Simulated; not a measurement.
Input file for the unnamed code:

Unnamed-code input:
```yaml
crystal:
  lattice:
    - [3.6205882769, 0.0, 0.0]
    - [0.0, 3.6205882769, 0.0]
    - [0.0, 0.0, 7.9482709052]
  atoms:
    - { symbol: Hf, position: [0.0, 0.5, 0.7263826162] }
    - { symbol: Hf, position: [0.5, 0.0, 0.2736173838] }
    - { symbol: Ge, position: [0.5, 0.5, 0.0] }
    - { symbol: Ge, position: [0.0, 0.0, 0.0] }
    - { symbol: S, position: [0.0, 0.5, 0.380154157] }
    - { symbol: S, position: [0.5, 0.0, 0.619845843] }
kpoints:
  mp_grid: { grid: [11, 11, 5] }
hamiltonian:
  xc: r2scan
  pseudopotentials: { paw: { folder: ./paw }, kind: paw }
scf:
  occupations: { method: gaussian, width: 0.05 }
relax:
  f_tol: 0.01
  max_steps: 60
  cell: { stress_tol: 0.015 }
output: { eigenvalues: true }
```

Output (shortened):

```
Relaxation: its limit of steps is 60 (relax.max_steps)
Pseudopotentials: kind: paw
Pseudopotential: Hf, paw, valence charge 26
Pseudopotential: Ge, paw, valence charge 14
Pseudopotential: S, paw, valence charge 6
Functional definition: r2SCAN
Crystal: 6 atoms, lattice volume = 104.191 Å³
Basis set: ecut = 500 eV, 2677 PW (Γ), exchange–correlation on 108×108×240 points (64 copies of the dense FFT grid, shifted against one another)
Bands: 56, of which v1, the nominal top of the filled ones, is band 46 counted from 1 (45 counted from 0)
Symmetry: 16 space group operations
Space group: P4/nmm (ITA 129), of the structure as read, at distance tolerance 4.7e-5 Å
k-points: 63 of 605
PAW frozen core: Hf, regenerated for the run's functional
PAW frozen core: Ge, regenerated for the run's functional
PAW frozen core: S, regenerated for the run's functional
Initial density: superposition of atomic densities (chi_scale 0.1, normalization cell, long waves kept (reshape's long-wave potential 0.06 eV rms))
Initial wavefunctions: pseudopotential atomic-orbital guess
Eigensolver: davidson
Functional: x = r2scan, c = r2scan; τ floored in thin density (d = 2e-4 eV/Å³)
all-band conjugate gradients solve this SCF's bands
SCF 1 converged in 10 iterations: F = -41892.152209 eV  dr2 = 5.11e-8
relax step   1: F+E_penalty+E_count = -41892.15220860 eV  Δ(F+E_penalty+E_count) = +0.000e0 eV  max|allowed force component| = 1.369e-2 eV/Å  Δτ_max = 0.0000 Å  P = -0.001 GPa  Ω = 104.191 Å³  (10 SCF iters, dr2 threshold 1.00e-7 eV, accepted)
density extrapolation: transplant  |δρ|_rms = 4.095e-2 e/Å³  SAD shift = 1.039e-2 e/Å³
Crystal: 6 atoms, lattice volume = 104.174 Å³
Initial density: handed on by an earlier stage of this run
Initial wavefunctions: those handed on with the density
SCF 2 converged in 8 iterations: F = -41892.152073 eV  dr2 = 1.80e-9
relax step   2: F+E_penalty+E_count = -41892.15207300 eV  Δ(F+E_penalty+E_count) = +1.356e-4 eV  max|allowed force component| = 3.437e-2 eV/Å  Δτ_max = 0.0047 Å  P = +0.049 GPa  Ω = 104.174 Å³  energy of the carried Pulay correction = +2.561e-6 eV  (8 SCF …
density extrapolation: transplant  |δρ|_rms = 4.095e-2 e/Å³  SAD shift = 6.370e-3 e/Å³
Crystal: 6 atoms, lattice volume = 104.195 Å³
SCF 3 converged in 11 iterations: F = -41892.152233 eV  dr2 = 1.15e-12
relax step   3: F+E_penalty+E_count = -41892.15223303 eV  Δ(F+E_penalty+E_count) = -2.443e-5 eV  max|allowed force component| = 1.674e-3 eV/Å  Δτ_max = 0.0013 Å  P = +0.002 GPa  Ω = 104.195 Å³  energy of the carried Pulay correction = -6.359e-7 eV  (11 SCF iters, accepted)
Crystal: 6 atoms, lattice volume = 104.195 Å³
Initial wavefunctions: pseudopotential atomic-orbital guess (no wavefunctions were taken with the density)
SCF 4 converged in 8 iterations: F = -41892.152234 eV  dr2 = 2.80e-12
relax step   4: F+E_penalty+E_count = -41892.15223389 eV  Δ(F+E_penalty+E_count) = -8.664e-7 eV  max|allowed force component| = 1.674e-3 eV/Å  Δτ_max = 0.0000 Å  P = +0.002 GPa  Ω = 104.195 Å³  stress off target by 1.24e-2 GPa  SCF on the basis re-selected at …
SCF converged after 8 iterations
Stability not checked: this state was not tested for a lower state beside it, because too few of the mixer's solves of this state at the end of the SCF gave a …
Free energy (F): -41892.152234 eV
Harris-Foulkes:  -41892.152234 eV  (|F-HF|=2.91e-11)
Internal energy: -41892.150729 eV  (E = F + TS)
E sigma→0 (E₀):  -41892.151481 eV
Entropy (-TS):   -0.001505 eV (-0.251 meV/atom)
Fermi energy:    15.535132 eV
--- Per-component energies (eV) ---
  E_band       = -296.592727
  E_kinetic    = 1215.384187
  E_local      = -18433.802394  (includes V_loc(G=0)·N_el)
  E_nonlocal   = 617.212509
  E_hartree    = 8944.413620
  E_xc         = -807.152876
  E_vxc        = -880.275845  (∫ρ·V_xc dr)
  E_paw        = -20725.712342  (= ΣΔE_a)
  E_vpaw       = -747.175772  (= ΣTr[D̂ρ^β])
  E_aug_tail   = 0.000155  (compensation charges beyond the density's cutoff)
  E_vtau       = 43.237012  (kinetic-family band-sum trace: ∫τ·v_τ [+ j·A + Jᵃ·Aᵃ] dr)
  E_ewald      = -12700.745642
  E_core_change = -1.747946  (= ΣΔE_core)
  E_smearing   = -0.001505  (= −TS)
  E_closure    = 0.000000  (closes the sum)
  Σ components = -41892.152234   (vs F -41892.152234, Δ=0.00e0)
--- Forces (eV/Å), atoms counted from 1 ---
  atom   1  Hf     0.00000000     0.00000000     0.00167437
  atom   2  Hf     0.00000000     0.00000000    -0.00167437
  atom   3  Ge     0.00000000     0.00000000     0.00000000
  atom   4  Ge     0.00000000     0.00000000     0.00000000
  atom   5  S      0.00000000     0.00000000    -0.00015401
  atom   6  S      0.00000000     0.00000000     0.00015401
  max |Σ_I F_I| component: 3.63e-18 eV/Å
--- Stress (GPa, compression-positive) ---
       -0.003761       0.000000       0.000000
        0.000000      -0.003761       0.000000
        0.000000       0.000000       0.012379
  P = ⅓ Tr σ = 0.0016 GPa (0.016 kbar)
  The stress holds the Pulay correction. Without it, at fixed plane waves, as pw.x and ABINIT print it: P = -0.0222 GPa
  The stress includes an estimate of the error left by incomplete SCF convergence (largest component 0.0000 GPa).
--- Band table (eV; the first three rows and the last of 63) ---
  k-point 0: bands = ["-49.5329", "-49.5325", "-17.5065", "-17.4732", "-17.4666", "-17.4666", "-17.4635", "-17.4635", "-10.1676", "-10.0342", "-9.9000", "-9.8656", "-9.8656", "-9.7539", "-9.7397", "-9.7397", "-9.6923", "-9.6315", "-0.7268", "0.8682", …
  k-point 1: bands = ["-49.5329", "-49.5325", "-17.5043", "-17.4755", "-17.4668", "-17.4668", "-17.4634", "-17.4634", "-10.1676", "-10.0343", "-9.8999", "-9.8656", "-9.8656", "-9.7539", "-9.7397", "-9.7397", "-9.6923", "-9.6315", "-0.6901", "0.7792", …
  k-point 2: bands = ["-49.5328", "-49.5326", "-17.4997", "-17.4801", "-17.4670", "-17.4670", "-17.4631", "-17.4631", "-10.1676", "-10.0343", "-9.8999", "-9.8656", "-9.8656", "-9.7539", "-9.7397", "-9.7397", "-9.6923", "-9.6315", "-0.6233", "0.6362", …
  k-point 62: bands = ["-49.5260", "-49.5260", "-17.5756", "-17.5751", "-17.5718", "-17.5713", "-17.4611", "-17.4607", "-10.0173", "-10.0082", "-9.8839", "-9.8814", "-9.8691", "-9.8634", "-9.7303", "-9.7277", "-9.6948", "-9.6889", "0.8760", "0.9121", …
  band table: 56 of 56 bands, residual norms ≤ 1.0e-3 eV
--- Relaxed structure (3 steps of the walk, 2 accepted, 1 SCFs on fresh bases) ---
  F+E_penalty+E_count = -41892.15223389 eV   max|allowed force component| = 1.674e-3 eV/Å   (the final SCF, on the basis selected at the relaxed cell)
to start a new deck from the relaxed geometry:
  cell:  # Å, volume = 104.1955 Å³
    - [3.620816437003659, 0.0, 0.0]
    - [0.0, 3.620816437003659, 0.0]
    - [0.0, 0.0, 7.947595376834799]
  atoms:
    - { symbol: Hf, position: [0.0, 0.5, 0.7264548311611027] }
    - { symbol: Hf, position: [0.5, -1.3363823550460978e-51, 0.27354516883889735] }
    - { symbol: Ge, position: [0.5, 0.5, 0.0] }
    - { symbol: Ge, position: [0.0, 0.0, 0.0] }
    - { symbol: S, position: [0.0, 0.5, 0.3799862424563342] }
    - { symbol: S, position: [0.5, 0.0, 0.6200137575436659] }
```

Cost: around 6 core-minutes (rough) on shared cores.

The first step of the workflow began from a Materials Project structure, measured or hypothetical; the Crystallography Open Database files this formula in space group No. 129, but the cells were not matched. Whether it is the stable phase at ambient conditions was not checked. Symmetry was held in the r²SCAN relaxation; whether a distortion lowers the energy is not shown. The run is not spin-polarised. Spin–orbit coupling is left out wherever it is not named.

Potentials: the earlier of the program's two PAW sets. The files were generated under PBE; for other functionals the program regenerates the frozen cores, and for LDA and PBEsol the local potential too.

The unnamed code is a plane-wave DFT program.
